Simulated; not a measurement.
Ti3AlC2 in space group P6_3/mmc (No. 194; Ti on 4f, Ti on 2a, Al on 2b, C on 4f), PBEsol in a plane-wave PAW code, all energies at zero smearing, with the estimated change up to a 700 eV cutoff added, with one set of potentials and settings (totals compare only within such a set). Cell of 12 atoms (6 Ti, 2 Al, 4 C): -16889.346 eV.

| element | reference phase | E (eV/atom) |
|---|---|---|
| Ti | P6/mmm, 3 atoms in the cell | -2473.9163 |
| Al | Fm-3m, 1 atoms in the cell | -524.5512 |
| C | P6_3/mmc, 4 atoms in the cell | -246.6953 |

Formation energy per atom, worked out: (-16889.346 − 6×(-2473.9163) − 2×(-524.5512) − 4×(-246.6953))/12 = -0.830 eV/atom (-80 kJ per mol of atoms), at 0 K, without zero-point energy or fitted corrections.

The workflow started from a Materials Project entry (that database holds measured and hypothetical structures alike); the Crystallography Open Database files this formula in space group No. 194, but the cells were not matched. Its standing as an ambient phase is unchecked. The cell was relaxed with PBEsol under the symmetry of its start; its stability against distortions is not shown here. No spin polarisation was allowed. The references are the lowest solids computed at this level, not always the standard phases.

Potentials: the earlier of the program's two PAW sets. The files were generated under PBE; for other functionals the program regenerates the frozen cores, and for LDA and PBEsol the local potential too.
